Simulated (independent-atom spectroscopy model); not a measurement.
Simulated ion backscattering from a thin film (Rutherford cross sections with L'Ecuyer screening, mean atomic weights, no energy loss or resonances); ideal resolution, and atoms about as light as the ion give no peak. Conditions: 2 MeV ⁴He ions, scattering angle 165°.

Question: Which composition gives this spectrum?

```csv
energy (keV),relative intensity
1138,10.6
1501,34.7
1793,100.0
```

In this model the signal per atom, relative to the largest, is 0.0529 for the peak at 1138, 0.173 for the peak at 1501, 1.00 for the peak at 1793.

A. NdMnSi
B. Nd₂Mn₂Si₃
C. NdMn₂Si₂
D. NdMnSi₂

Answer: C. Assignments: 1138 Si, 1501 Mn, 1793 Nd. Intensity over signal per atom gives Si 10.6/0.0529 ≈ 200, Mn 34.7/0.173 ≈ 200, Nd 100.0/1.00 ≈ 100, in the ratio 2 : 2 : 1.
